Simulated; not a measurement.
SiO$_{2}$:
Space group P4₁2₁2 (No. 92); a = b = 4.945 Å, c = 6.872 Å, α = β = γ = 90.00°

```csv
atom,site,symmetry,x,y,z
Si,4a,..2,0.3042,0.3042,0.0000
O,8b,1,0.2374,0.1130,0.1832
```

Relaxed at zero pressure with DFT-LDA with PAW potentials.

Q: The volume is lowered by 3 % and shape and atoms relax at that volume. What pressure results, and how do the axes share the change?

A: 0.4 GPa; a -0.9 %, b -0.9 %, c -1.2 %; the energy rises by less than 1 meV/atom.

Q: The gap sampled on the k-mesh is 5.55 eV before. And after?

A: 5.60 eV.

Q: Give the new structure.

A: 
Space group P4₁2₁2 (No. 92); a = b = 4.8999 Å, c = 6.7899 Å, α = β = γ = 90.00°

| atom | site | symmetry | x | y | z |
|---|---|---|---|---|---|
| Si | 4a | ..2 | 0.3091 | 0.3091 | 0.0000 |
| O | 8b | 1 | 0.2353 | 0.1226 | 0.1877 |

The phase is kept; no other phase was compared at this pressure.

Space group P4_12_12. Symmetry was held in the LDA relaxation; phonons on a q-mesh, computed only for the zero-pressure cell, show no instability there.

Potentials: the later of the program's two PAW sets.
